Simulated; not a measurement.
CaGaN:
```cif
data_Ca2Ga2N2
_chemical_formula_sum 'Ca2 Ga2 N2'
_space_group_name_H-M_alt 'P 1'
_space_group_IT_number 1
_cell_length_a 3.59031
_cell_length_b 3.59031
_cell_length_c 7.56350
_cell_angle_alpha 90.000
_cell_angle_beta 90.000
_cell_angle_gamma 90.000
loop_
_space_group_symop_operation_xyz
  'x, y, z'
loop_
_atom_site_label
_atom_site_type_symbol
_atom_site_fract_x
_atom_site_fract_y
_atom_site_fract_z
_atom_site_occupancy
Ca1 Ca 0.50000 0.00000 0.64850 1
Ca2 Ca 0.00000 0.50000 0.35150 1
Ga1 Ga 0.00000 0.50000 0.91673 1
Ga2 Ga 0.50000 0.00000 0.08327 1
N1 N 0.00000 0.50000 0.67050 1
N2 N 0.50000 0.00000 0.32950 1
```

Relaxed with PBE.

### Question
Decompose the optical modes at the zone centre into irreducible representations, and say which are infrared and Raman allowed.

### Answer
Point group 4/mmm: Γ_opt = 3A1g + 2A2u + 3Eg + 2Eu. Infrared: A2u, Eu. Raman: A1g, Eg.

### Question
Assign frequencies (DFPT, PBE (plane waves, PAW)).

### Answer
Eg 99, Eu 136, Eg 188, A1g 200, A2u 237, A1g 251, Eu 271, Eg 282, A2u 601, A1g 689 cm⁻¹.

Space group P4/nmm. The first step of the workflow began from a Materials Project structure, measured or hypothetical; the Crystallography Open Database files this formula in space group No. 129, but the cells were not matched. Whether it is the stable phase at ambient conditions was not checked. Symmetry was held in the PBE relaxation; of distortions, only those at the zone centre were tested. As this level gives no gap, phonon frequencies hold no LO–TO term and depend on the k-mesh and smearing (Fermi–Dirac, 0.1 eV here).

Potentials: the later of the program's two PAW sets.
